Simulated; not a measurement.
A calculation with the unnamed code. Plane-wave DFT: an element X is put into a periodic supercell of the crystal below and the atoms relax. X is one of the candidates, and is told by the neutral defect's formation energy over the elements (uncorrected), its moments where the run had spin, and its relaxed neighbours, eight at most.

```
cell
1.0
     6.9049    0.0000    0.0000
    -3.4525    5.9799    0.0000
     0.0000    0.0000    4.2275
Ge Yb
5 3
Direct
  0.6667 0.3333 0.0000
  0.3333 0.6667 0.0000
  0.0000 0.2559 0.0000
  0.2559 0.0000 0.0000
  0.7441 0.7441 0.0000
  0.0000 0.6395 0.5000
  0.3605 0.3605 0.5000
  0.6395 0.0000 0.5000
```

host atoms in supercell: 24
functional: PBE
wave cutoff: 420 eV
k mesh: 3, 3, 3
k shift: 0, 0, 0 mesh steps
gaussian smearing: 0.05 eV
start displacement: 0.05 angstrom
electrons started on: no chosen atoms
candidate elements: H, Li, F, S, Ti, Ba
found formation energy: 0.219 eV

```json
{"supercell vector": "A", "supercell times a (host cell vectors)": "-1", "supercell times b (host cell vectors)": "-1", "supercell times c (host cell vectors)": "-1"}
{"supercell vector": "B", "supercell times a (host cell vectors)": "0", "supercell times b (host cell vectors)": "1", "supercell times c (host cell vectors)": "-1"}
{"supercell vector": "C", "supercell times a (host cell vectors)": "1", "supercell times b (host cell vectors)": "0", "supercell times c (host cell vectors)": "-1"}
```

| change element | change kind | change place a (host cell vectors) | change place b (host cell vectors) | change place c (host cell vectors) |
| --- | --- | --- | --- | --- |
| X | interstitial | 0 | -0.6786 | -1.5 |

```csv
found neighbour element,found neighbour distance (angstrom)
Ge,1.799
Yb,2.278
Yb,2.278
Yb,2.595
Ge,2.65
```

Task: Which element is X?

Result: H.

Caveats: 4f shell without a U, which puts 4f levels too near the Fermi level; one random start near the defect, so other minima are possible; the supercell is small.

Wall-clock times: PBE single point (24 atoms), 12 s; PBE cell relaxation (8 atoms), 46 s; PBE relaxation (25 atoms), 2.9 min. They ran on 8 threads of Intel Xeon Platinum 8375C (Ice Lake). Launch command: `dft run input.yaml --threads 8 --pin off --max-ram 14336MiB --backend cpu --events-out ev --progress --plain --runs-dir out`. Each time covers all that its run computed. The machines were shared, so the times are rough. The program was a development build.
